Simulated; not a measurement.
# Structure relaxation, SnS

The start is a generated cell, SnS placed in the GeS structure type. Cell shape, volume and atoms are optimised at zero target pressure with PBEsol (plane waves to 420 eV, PAW, scalar-relativistic). The first steps use a coarse 2×6×5 k-mesh.

Initial structure:
```yaml
crystal:
  lattice:
    - [11.19389, 0.00000, 0.00000]
    - [0.00000, 3.89167, 0.00000]
    - [0.00000, 0.00000, 4.59730]
  atoms:
    - { symbol: Sn, position: [0.12210, 0.25000, 0.12770] }
    - { symbol: Sn, position: [0.37790, 0.75000, 0.62770] }
    - { symbol: Sn, position: [0.87790, 0.75000, 0.87230] }
    - { symbol: Sn, position: [0.62210, 0.25000, 0.37230] }
    - { symbol: S, position: [0.84950, 0.25000, 0.50230] }
    - { symbol: S, position: [0.65050, 0.75000, 0.00230] }
    - { symbol: S, position: [0.15050, 0.75000, 0.49770] }
    - { symbol: S, position: [0.34950, 0.25000, 0.99770] }
```

```json
{
 "outcome": "The space group stays Pnma (No. 62) (the run could not lower it); the end is AFLOW prototype AB_oP8_62_c_c (B29, as in SnS), with 8 atoms in the primitive cell",
 "energy_released": "0.02 eV/atom",
 "Shortest distances (start → end)": "The closest pairs of elements (up to four, under 3.6 Å), start → end: S–Sn 2.60 → 2.63 Å; Sn–Sn 3.55 → 3.43 Å",
 "band_gap_at_the_end": "0.62 eV, indirect (valence top at 83 % of the way from Γ to Z, conduction bottom at 33 % of the way from Y to Γ) (no spin-orbit coupling)",
 "optimiser_moves": "15"
}
```

Relaxed structure:

Space group Pnma (No. 62); a = 11.099 Å, b = 3.984 Å, c = 4.236 Å, α = β = γ = 90.00°

```json
[
 {"atom": "Sn", "site": "4c", "symmetry": ".m.", "x": "0.3815", "y": "0.2500", "z": "0.3898"},
 {"atom": "S", "site": "4c", "symmetry": ".m.", "x": "0.1468", "y": "0.2500", "z": "0.4757"}
]
```

Final values are on a 3×8×8 k-mesh of the relaxed cell. No spin polarisation in the result.

The run could not lose the symmetry of its start.
